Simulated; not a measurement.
Problem. Free-standing sheets of Bi2VTe4, MnBi2Te4-type layer and MnGe2N4, MA2Z4 (octahedral core, outer Z over the far inner Z)-type layer are relaxed with the unnamed program at the PBE level (PAW). Aligned at the vacuum level, what band offsets and what type of junction result?

Solution. Bi2VTe4: VBM -4.06, CBM -3.90 eV; MnGe2N4: VBM -6.23, CBM -5.53 eV. Valence offset 2.17 eV (Bi2VTe4 higher), conduction offset 1.63 eV (MnGe2N4 lower): type III (broken gap).

Mismatch of the primitive lattice constants: 4.325 against 3.044 Å, 42.1 %.

Natural alignment of Kohn–Sham levels: no interface dipole, strain or quasiparticle shift.

Spin orders computed, not proven ground states: Bi2VTe4, MnBi2Te4-type layer ferromagnetic; MnGe2N4, MA2Z4 (octahedral core, outer Z over the far inner Z)-type layer ferromagnetic. All cells were relaxed under the symmetry of their starts (and spin orders); stability against distortions was not tested throughout. Scalar-relativistic: spin–orbit coupling is off unless named, which matters more the heavier the elements. Constructed layers (a layer type filled with these elements): Bi2VTe4, MnBi2Te4-type layer; MnGe2N4, MA2Z4 (octahedral core, outer Z over the far inner Z)-type layer.

Potentials: the later of the program's two PAW sets.
